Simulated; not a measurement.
The computed numbers are results of LDA, scalar-relativistic (no spin polarisation) in a plane-wave PAW code at 600 eV, Γ-centred 8×8×8 mesh, 0.05 eV Gaussian smearing; PAW files: the program's generated set soft_2.

A compound XH2 has these computed properties.

```
Space group                                           : Fm-3m (No. 225)
Conventional cell                                     : a = 6.396 Å, b = 6.396 Å, c = 6.396 Å, α = 90.00°, β = 90.00°, γ = 90.00°
Volume                                                : 21.80 Å³/atom
Band gap                                              : 1.13 eV
Smallest direct gap                                   : 1.18 eV
Formation energy from the elements (0 K, uncorrected) : -0.47 eV/atom
Bulk modulus (Birch–Murnaghan)                        : 29 GPa
Pressure derivative B0′                               : 3.6
Shear modulus (Hill)                                  : 15.5 GPa
Young's modulus                                       : 40 GPa
Poisson's ratio                                       : 0.27
Elastically stable                                    : yes
```

Sites: X on 4a, H on 8c.

Problem. Which element is X?
A. Ac
B. Fr
C. Ra
D. Th

Solution. C. X is Ra, so the compound is RaH2.

The start was a prototype's sites filled with these elements, not a measured cell.

Kohn–Sham gaps of semilocal functionals lie under measured ones, often by a third or more. These numbers lack spin–orbit coupling.

Wall-clock times with 3 atoms in the input, where recorded: LDA single point (5 runs), 2 to 5.2 s each; LDA elastic-constant run, 32 s. They ran on 4 threads (processor not recorded). Each time covers all that its run computed. The program was a development build.
